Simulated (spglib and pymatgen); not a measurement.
**ReB2 in P6₃/mmc**

```cif
data_B4Re2
_chemical_formula_sum 'Re2 B4'
_space_group_name_H-M_alt 'P63/mmc'
_space_group_IT_number 194
_space_group_name_Hall '-P 6c 2c'
_cell_length_a 2.90676
_cell_length_b 2.90676
_cell_length_c 7.47291
_cell_angle_alpha 90.000
_cell_angle_beta 90.000
_cell_angle_gamma 120.000
loop_
_atom_site_label
_atom_site_type_symbol
_atom_site_symmetry_multiplicity
_atom_site_Wyckoff_symbol
_atom_site_fract_x
_atom_site_fract_y
_atom_site_fract_z
_atom_site_occupancy
Re1 Re 2 c 0.33333 0.66667 0.25000 1
B1 B 4 f 0.66667 0.33333 0.04780 1
```

Problem. Describe the stacking of atomic layers parallel to (110) and the surface mesh of an ideal cut.

Solution. Surface mesh 5.035 Å × 7.473 Å, angle 90.0°, area 37.62 Å². The stacking repeats (up to a lateral shift) every 1.453 Å. Layers (atoms within 0.1 Å grouped), per mesh:

```csv
layer,height (Å),atoms,gap to next (Å)
1,0.00,B4 Re2,1.45
```

Structure: Materials Project mp-1773, relaxed with DFT. Analysis: spglib and pymatgen, 0.01 Å.
